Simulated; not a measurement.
VGaNi₆ (space group P4/mmm)

```
VGaNi6
1.0
    3.51550     0.00000     0.00000
    0.00000     3.51550     0.00000
    0.00000     0.00000     7.02005
V Ga Ni
1 1 6
Cartesian
  0.00000   0.00000   3.51003
  0.00000   0.00000   0.00000
  1.75775   1.75775   0.00000
  1.75775   1.75775   3.51003
  1.75775   0.00000   1.80133
  1.75775   0.00000   5.21872
  0.00000   1.75775   1.80133
  0.00000   1.75775   5.21872
```

The slice is a (001) plane (indices of the conventional cell) through the point (0.000, 0.500, 0.257) (fractional), spanned by u = [100] and v = [010] in vectors of this cell: u (3.52 Å) and v (3.52 Å, at 90° to u). It covers one period; positions are fractions (u, v).

Computed with PBEsol (plane waves to 420 eV, PAW, scalar-relativistic). k mesh 13×13×7. Inside the PAW spheres the values are not all-electron values, and peaks at nuclei hang on which shells count as valence. This structure of VGaNi6 comes from the Materials Project and wasn't matched to a measured cell, so whether it has been observed is unchecked. VGaNi6 is run without spin polarisation. VGaNi6 was relaxed with its symmetry unable to fall.

Three fields on this plane, each scaled to ten steps between its own extremes (0 low, 9 high; the total valence density on a logarithmic scale, the potential cut 8 eV below its top; x marks points blanked near nuclei; v = 0 in the bottom row):

Map A
```
|xxxxxxxx1578999998751xxxxxxx|
|xxxxxxxx2578999998752xxxxxxx|
|xxxxxxxx3578888888753xxxxxxx|
|xxxxxxx045677777776540xxxxxx|
|xxxxxxx245555555555542xxxxxx|
|xxxxxx13444321012344431xxxxx|
|xxxx0233320xxxxxxx0233320xxx|
|001234431xxxxxxxxxxx13443210|
|44445442xxxxxxxxxxxxx2445444|
|66665530xxxxxxxxxxxxx0355666|
|7776642xxxxxxxxxxxxxxx246677|
|7777641xxxxxxxxxxxxxxx146777|
|8877640xxxxxxxxxxxxxxx046778|
|8877640xxxxxxxxxxxxxxx046778|
|8877640xxxxxxxxxxxxxxx046778|
|7777641xxxxxxxxxxxxxxx146777|
|7776642xxxxxxxxxxxxxxx246677|
|66665530xxxxxxxxxxxxx0355666|
|44445442xxxxxxxxxxxxx2445444|
|001234431xxxxxxxxxxx13443210|
|xxxx0233320xxxxxxx0233320xxx|
|xxxxxx13444321012344431xxxxx|
|xxxxxxx245555555555542xxxxxx|
|xxxxxxx045677777776540xxxxxx|
|xxxxxxxx3578888888753xxxxxxx|
|xxxxxxxx2578999998752xxxxxxx|
|xxxxxxxx1578999998751xxxxxxx|
|xxxxxxxx0578999998750xxxxxxx|
```

Map B
```
|xxxxxxxx8531000001358xxxxxxx|
|xxxxxxxx8531100011358xxxxxxx|
|xxxxxxxx7532111112357xxxxxxx|
|xxxxxxx975433323334579xxxxxx|
|xxxxxxx865555555555568xxxxxx|
|xxxxxx97667788888776679xxxxx|
|xxxx9877789xxxxxxx9877789xxx|
|998877779xxxxxxxxxxx97777889|
|66655678xxxxxxxxxxxxx8765566|
|33444579xxxxxxxxxxxxx9754443|
|2223458xxxxxxxxxxxxxxx854322|
|1122468xxxxxxxxxxxxxxx864221|
|1112369xxxxxxxxxxxxxxx963211|
|0112369xxxxxxxxxxxxxxx963211|
|1112369xxxxxxxxxxxxxxx963211|
|1122468xxxxxxxxxxxxxxx864221|
|2223458xxxxxxxxxxxxxxx854322|
|33444579xxxxxxxxxxxxx9754443|
|66655678xxxxxxxxxxxxx8765566|
|998877779xxxxxxxxxxx97777889|
|xxxx9877789xxxxxxx9877789xxx|
|xxxxxx97667788888776679xxxxx|
|xxxxxxx865555555555568xxxxxx|
|xxxxxxx975433323334579xxxxxx|
|xxxxxxxx7532111112357xxxxxxx|
|xxxxxxxx8531100011358xxxxxxx|
|xxxxxxxx8531000001358xxxxxxx|
|xxxxxxxx8521000001258xxxxxxx|
```

Map C
```
|xxxxxxxx0146666666410xxxxxxx|
|xxxxxxxx0256666666520xxxxxxx|
|xxxxxxxx1467665667641xxxxxxx|
|xxxxxxx136765434567631xxxxxx|
|xxxxxxx367642111246763xxxxxx|
|xxxxxx36763100000136763xxxxx|
|xxxx2467631xxxxxxx1367642xxx|
|111347863xxxxxxxxxxx36874311|
|33468874xxxxxxxxxxxxx4788643|
|66799842xxxxxxxxxxxxx2489976|
|8999963xxxxxxxxxxxxxxx369999|
|9999741xxxxxxxxxxxxxxx147999|
|9999631xxxxxxxxxxxxxxx136999|
|9998631xxxxxxxxxxxxxxx136899|
|9999631xxxxxxxxxxxxxxx136999|
|9999741xxxxxxxxxxxxxxx147999|
|8999963xxxxxxxxxxxxxxx369999|
|66799842xxxxxxxxxxxxx2489976|
|33468874xxxxxxxxxxxxx4788643|
|111347863xxxxxxxxxxx36874311|
|xxxx2467631xxxxxxx1367642xxx|
|xxxxxx36763100000136763xxxxx|
|xxxxxxx367642111246763xxxxxx|
|xxxxxxx136765434567631xxxxxx|
|xxxxxxxx1467665667641xxxxxxx|
|xxxxxxxx0256666666520xxxxxxx|
|xxxxxxxx0146666666410xxxxxxx|
|xxxxxxxx0135666665310xxxxxxx|
```

Problem. Assign the maps to these fields: electron localisation function (ELF); valence electron density; electrostatic potential energy of an electron, from the cell's mean.

Solution. A is the electrostatic potential energy of an electron, from the cell's mean; B is the valence electron density; C is the electron localisation function (ELF).
